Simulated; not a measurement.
BCl₃:
```cif
data_B2Cl6
_chemical_formula_sum 'Cl6 B2'
_space_group_name_H-M_alt 'P63/m'
_space_group_IT_number 176
_space_group_name_Hall '-P 6c'
_cell_length_a 6.07094
_cell_length_b 6.07094
_cell_length_c 6.46978
_cell_angle_alpha 90.000
_cell_angle_beta 90.000
_cell_angle_gamma 120.000
loop_
_atom_site_label
_atom_site_type_symbol
_atom_site_symmetry_multiplicity
_atom_site_Wyckoff_symbol
_atom_site_fract_x
_atom_site_fract_y
_atom_site_fract_z
_atom_site_occupancy
Cl1 Cl 6 h 0.05641 0.37137 0.25000 1
B1 B 2 c 0.33333 0.66667 0.25000 1
```

Relaxed at zero pressure with DFT-r²SCAN+D4 with PAW potentials.

**Question.** The volume is raised by 9 % and shape and atoms relax at that volume. What pressure results, and how do the axes share the change?

**Answer.** -0.4 GPa; a 2.7 %, b 2.7 %, c 3.3 %; the energy rises by 3 meV/atom.

**Question.** The gap sampled on the k-mesh is 5.06 eV before. And after?

**Answer.** 5.19 eV.

**Question.** Give the new structure.

**Answer.** 
Space group P6₃/m (No. 176); a = b = 6.2376 Å, c = 6.6803 Å, α = β = 90.00°, γ = 120.00°

| atom | site | symmetry | x | y | z |
|---|---|---|---|---|---|
| Cl | 6h | m.. | 0.0656 | 0.3775 | 0.2500 |
| B | 2c | -6.. | 0.3333 | 0.6667 | 0.2500 |

The phase is kept; no other phase was compared at this pressure.

Space group P6_3/m. The workflow started from an entry of the Crystallography Open Database (COD). Whether it is the stable phase at ambient conditions was not checked. The cell was relaxed with r²SCAN+D4 under the symmetry of its start; whether a distortion lowers the energy is not shown.

Potentials: the later of the program's two PAW sets.
